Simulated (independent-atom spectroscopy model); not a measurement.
Calculated for a thin film: kinematic factor at the mean atomic weight, Rutherford cross section in the laboratory frame with L'Ecuyer screening, area = atoms × cross section. Energy loss, isotope splitting and nuclear resonances are left out, resolution is ideal, and atoms about as light as the ion give no peak. Conditions: 0.2 MeV ¹H ions, scattering angle 160°.

Q: Which composition gives this spectrum?

```csv
energy (keV),relative intensity
186.5,61.5
189.5,46.3
195.4,100.0
```

In this model the signal per atom, relative to the largest, is 0.154 for the peak at 186.5, 0.232 for the peak at 189.5, 1.00 for the peak at 195.4.

A. ErFe₄Ge₂
B. ErFe₂Ge₂
C. ErFe₆Ge₆
D. Er₃FeGe₃

A: A. Assignments: 186.5 Fe, 189.5 Ge, 195.4 Er. Intensity over signal per atom gives Fe 61.5/0.154 ≈ 400, Ge 46.3/0.232 ≈ 200, Er 100.0/1.00 ≈ 100, in the ratio 4 : 2 : 1.
